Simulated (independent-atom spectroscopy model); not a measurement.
## X-ray reflectivity of TiN / Al₂O₃

Model calculation of the specular X-ray reflectivity by Parratt recursion with Névot-Croce roughness and Henke factors; no beam divergence or background; θ is the grazing angle of incidence, not 2θ. Photon energy 17479.3 eV; layers from the top.

```
layer  density (g/cm³)  thickness (nm)  roughness of its top (nm)
  TiN             4.99            11.4                       0.24
Al₂O₃             3.95       substrate                       0.27
```

(θ (°), log₁₀ R): (0.090, -0.01), (0.130, -0.03), (0.170, -0.81), (0.210, -1.69), (0.250, -2.11), (0.290, -2.17), (0.330, -2.47), (0.370, -2.92), (0.410, -3.08), (0.450, -3.06), (0.490, -3.22), (0.530, -3.57), (0.570, -3.77), (0.610, -3.69), (0.650, -3.75), (0.690, -4.01), (0.730, -4.28), (0.770, -4.23), (0.810, -4.20), (0.850, -4.37), (0.890, -4.66), (0.930, -4.71), (0.970, -4.62), (1.010, -4.69), (1.050, -4.95), (1.090, -5.13), (1.130, -5.03), (1.170, -5.02), (1.210, -5.20), (1.250, -5.45), (1.290, -5.44), (1.330, -5.36), (1.370, -5.45), (1.410, -5.70), (1.450, -5.82), (1.490, -5.72), (1.530, -5.73), (1.570, -5.92), (1.610, -6.14), (1.650, -6.09), (1.690, -6.04), (1.730, -6.15), (1.770, -6.38), (1.810, -6.46), (1.850, -6.37), (1.890, -6.41), (1.930, -6.60), (1.970, -6.78), (2.010, -6.73), (2.050, -6.70), (2.090, -6.83), (2.130, -7.05), (2.170, -7.09), (2.210, -7.03), (2.250, -7.08), (2.290, -7.28), (2.330, -7.43), (2.370, -7.38), (2.410, -7.37), (2.450, -7.51)

The reflectivity stays below one half from 0.17° on. Away from its ends the grid shows 12 minima deeper than 0.02 in log₁₀ R, and log₁₀ R is -7.5 at 2.45°.
